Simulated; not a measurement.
The relaxed structure here is a generated cell of Ti3Al: the first start was made by a random draw of sites in a space group, and the end was not matched to a known phase here, so it may be hypothetical. Known forms of Ti3Al include space group No. 194.

The end point of a relaxation of Ti3Al. Calculation: PBE (plane waves to 420 eV, PAW, scalar-relativistic).

```xyz
8
Lattice="-2.0937 2.0937 9.3997 2.0937 -2.0937 9.3997 2.0937 2.0937 -9.3997" Properties=species:S:1:pos:R:3 pbc="T T T"
Al     2.0937     0.0000     4.6998
Al     0.0000     0.0000     9.3997
Ti     0.0000     1.0469     2.3499
Ti     0.0000     3.1406     2.3499
Ti     1.0469     2.0937     7.0498
Ti    -1.0469     2.0937     7.0498
Ti     0.0000     2.0937     4.6998
Ti     0.0000     0.0000     0.0000
```

Task: Determine the symmetry and give the standard cell with its independent sites.

Result: Space group I4₁/amd, origin choice 1 (No. 141); a = 4.1874 Å, b = 4.1874 Å, c = 18.7994 Å, α = 90.00°, β = 90.00°, γ = 90.00°

| atom | site | symmetry | x | y | z |
|---|---|---|---|---|---|
| Al | 4b | -4m2 | 0.0000 | 0.0000 | 0.5000 |
| Ti | 8c | .2/m. | 0.0000 | 0.2500 | 0.1250 |
| Ti | 4a | -4m2 | 0.0000 | 0.0000 | 0.0000 |

Task: Give the shortest distances between elements (the closest pairs, up to four, under 3.6 Å).

Result: Ti–Ti 2.09 Å; Al–Ti 2.96 Å. The Ti–Ti contact is far shorter than in titanium metal. It belongs to this symmetry-held cell, and the accuracy of the PAW description at so short a distance was not checked.

| Item | Result |
|---|---|
| Volume per atom | 20.60 Å³ |
| Band gap | no gap (metallic) |
| Density of states at the Fermi level | about 1.0 states/eV/atom (0.05 eV Fermi–Dirac broadening, 16×16×16 k-mesh) |

The run was done without spin polarisation, so magnetic order was not tested.

The run could not lose the symmetry of its start, so the end can be a saddle point.

All atoms sit on sites fixed by symmetry, so only the cell could relax.
